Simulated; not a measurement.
A starting guess for Hf:

```xyz
2
Lattice="3.2000 0.0000 0.0000 -1.6000 2.7713 0.0000 0.0000 0.0000 5.0624" Properties=species:S:1:pos:R:3 pbc="T T T"
Hf     0.0000     1.8475     3.7968
Hf     1.6000     0.9238     1.2656
```

Question: What pressure does LDA in a plane-wave PAW code find here?

Answer: -7.9 GPa.

Question: Cell and atoms are relaxed under the start's symmetry. What changes?

Answer: The volume shrinks by 7.2 % and the energy changes by -42 meV/atom; space group P6_3/mmc. Structure at the end of this first relaxation, on a coarse k-mesh:
```xyz
2
Lattice="3.1202 0.0000 0.0000 -1.5601 2.7022 0.0000 0.0000 0.0000 4.9432" Properties=species:S:1:pos:R:3 pbc="T T T"
Hf     0.0000     1.8015     3.7074
Hf     1.5601     0.9007     1.2358
```

The cell was relaxed with LDA under the symmetry of its start. No spin polarisation was allowed. Spin–orbit coupling is left out wherever it is not named.

Potentials: the later of the program's two PAW sets.
